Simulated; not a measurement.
VSe₂:
```
VSe2
1.0
    3.40957     0.00000     0.00000
   -1.70478     2.95277     0.00000
    0.00000     0.00000     6.18206
Se V
2 1
Cartesian
  0.00000   1.96852   1.52922
  1.70478   0.98426   4.65284
  0.00000   0.00000   0.00000
```
The run is spin-polarised; directions of the spins, atom by atom: 0 0 ↑.

Relaxed with r²SCAN+D4. Special points in fractions of this cell's reciprocal vectors: Γ (0.000, 0.000, 0.000); M (0.500, 0.000, 0.000); K (0.333, 0.333, 0.000); A (0.000, 0.000, 0.500); L (0.500, 0.000, 0.500); H (0.333, 0.333, 0.500).

Question: List the band energies nearest the Fermi level at these points for the unnamed program at the r²SCAN+D4 level (PAW).

Answer: In eV from the Fermi level; about four levels below and three above (degenerate sets whole), none deeper than 8.9 eV; points with the same levels are listed once.

```csv
k,below,above
Γ ↑,-0.93 -0.93 -0.63 -0.33,0.77 0.77 3.19 3.19
M ↑,-2.88 -1.35 -1.04 -0.03,0.46 2.66 3.13
K ↑,-3.02 -3.01 -3.01 -0.04,0.34 0.34 1.96 1.96
A ↑,-2.73 -2.73 -0.93 -0.93,0.03 0.62 0.62
L ↑,-1.70 -1.34 -1.07 -0.04,0.46 2.70 3.29
H ↑,-3.55 -2.67 -2.67 -0.03,0.02 0.02 2.74 2.74
Γ ↓,-5.85 -2.40 -2.40 -0.46,0.49 0.49 1.01 1.01
M ↓,-3.05 -3.01 -2.53 -1.53,0.47 1.87 2.39
K ↓,-4.49 -4.49 -3.10 -2.88 -2.88,1.78 2.10 2.10
A ↓,-4.38 -2.98 -2.37 -2.37,0.34 0.34 1.01 1.01
L ↓,-3.12 -2.67 -1.77 -1.25,0.24 1.85 2.33
H ↓,-4.43 -3.64 -2.51 -2.51,1.79 1.79 1.79
```

Space group P-3m1 (CdI2 type). The workflow started from an entry of the Crystallography Open Database (COD). Its standing as an ambient phase is unchecked. The r²SCAN+D4 relaxation kept the symmetry of its start; whether a distortion lowers the energy is not shown. The final state is ferromagnetic, the only order run, not a proven ground state. The cell computed holds one magnetic atom, so no antiferromagnetic order was within reach. Other orbital occupations within this spin state were not tried. No Hubbard U is applied. The compound may be a true metal, but semilocal functionals without U, or a wrong spin order, can also close a gap. Scalar-relativistic: spin–orbit coupling is off unless named, which matters more the heavier the elements.

Potentials: the later of the program's two PAW sets.
